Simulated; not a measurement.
Gd2SO2 (Ce2O2S-type structure)

Method: PBE+U (U_eff = 6 eV on Gd 4f), scalar-relativistic; collinear spin; PAW, 420 eV, 6×6×4 k-mesh, Gaussian smearing of 0.05 eV. The datasets are the program's generated set soft_2.

```xyz
5
Lattice="3.8784 0.0000 0.0000 -1.9392 3.3588 0.0000 0.0000 0.0000 6.7089" Properties=species:S:1:pos:R:3 pbc="T T T"
Gd    0.0000    2.2392    1.8866
Gd    1.9392    1.1196    4.8223
O     0.0000    2.2392    4.2229
O     1.9392    1.1196    2.4860
S     0.0000    0.0000    0.0000
```

The start was a prototype's sites filled with these elements; the Crystallography Open Database holds the compound in this structure.

Magnetic state: ferromagnetic, site spin moments Gd 6.86 μB.

The cell is relaxed to zero pressure at this level.

The cell has space group P-3m1 (read at 0.01 Å). In it the stress is 0.00, 0.00, 0.00, 0.00, 0.00, 0.00 GPa and the largest force component 0.001 eV/Å. Each change below starts from this cell, without further relaxation. Stress is in GPa, positive in compression, in the order xx, yy, zz, yz, xz, xy; energies are counted from the cell above.

**Question.** What happens when atom 5 (S) is moved by 0.02 Å along z?

**Answer.** The energy changes by 1.6 meV per cell, and the force on it along the shift is -0.161 eV/Å (−F/u = 8.04 eV/Å²). Stress: 0.01, 0.01, 0.01, 0.00, 0.00, 0.00.
```
atom  Fx (eV/Å)     Fy      Fz
 Gd1      0.000  0.000   0.022
 Gd2      0.000  0.000   0.021
  O3      0.000  0.000   0.059
  O4      0.000  0.000   0.059
  S5      0.000  0.000  -0.161
```
In a harmonic crystal the energy would rise by −½F·u = ½ × 8.04 × 0.02² eV = 1.6 meV, which matches.

**Question.** What stress follows from an engineering strain of 2 % in zz, atoms carried along?

**Answer.** -1.49, -1.49, -3.60, 0.00, 0.00, 0.00 GPa; the energy changes by 20.1 meV per cell. The gap on the mesh goes from 2.70 eV to 2.64 eV.
```tsv
atom	Fx (eV/Å)	Fy	Fz
Gd1	0.000	0.000	0.102
Gd2	0.000	0.000	-0.102
O3	0.000	0.000	-0.043
O4	0.000	0.000	0.043
S5	0.000	0.000	0.000
```
The change of the stress over the strain gives a clamped-atom stiffness of about 180 GPa for this component, a secant value that lies under the elastic constant in tension and over it in compression, by several per cent for each per cent of strain.
In a harmonic crystal the energy would rise by V(½Cε² − σ₀ε), with σ₀ the stress of the unstrained cell, = 19.6 meV, which matches.

**Question.** All atoms and the cell are disturbed at random:
```xyz
5
Lattice="3.9024 -0.0219 0.0081 -1.9702 3.4114 -0.0627 0.0140 -0.1171 6.8249" Properties=species:S:1:pos:R:3 pbc="T T T"
Gd    0.0273    2.2231    2.0493
Gd    1.9322    1.0489    4.6617
O    -0.0166    2.1024    4.2565
O     2.0586    1.1103    2.7621
S    -0.1089    0.0602   -0.1889
```
Give the energy change, the stress and the forces.

**Answer.** 1839.5 meV per cell; stress 6.40, 1.56, 16.94, 1.07, -0.07, 1.26 GPa. The gap on the mesh goes from 2.70 eV to 0.92 eV. Spin moments: Gd 6.83, 6.59 μB.
```
atom  Fx (eV/Å)      Fy      Fz
 Gd1      0.262  -0.137  -2.629
 Gd2     -0.304  -0.462   8.812
  O3      0.361   1.008  -0.999
  O4     -0.548  -0.324  -6.878
  S5      0.229  -0.085   1.694
```

For elements this heavy, spin–orbit coupling would shift levels and gaps; it isn't included here. The run wasn't fully tested for a lower electronic state. Site moments are of spin, integrated over atomic spheres.

Run times: 4 timed runs behind this (inputs of 5 atoms) needed 5.1 to 30 s of wall time each, on 4 threads of Arm Neoverse V2. Launch command: `dft run input.yaml --threads 4 --pin off --max-ram 8192MiB --backend cpu --events-out ev --progress --plain --runs-dir out`. The hosts were shared with other jobs. The program was a development build.
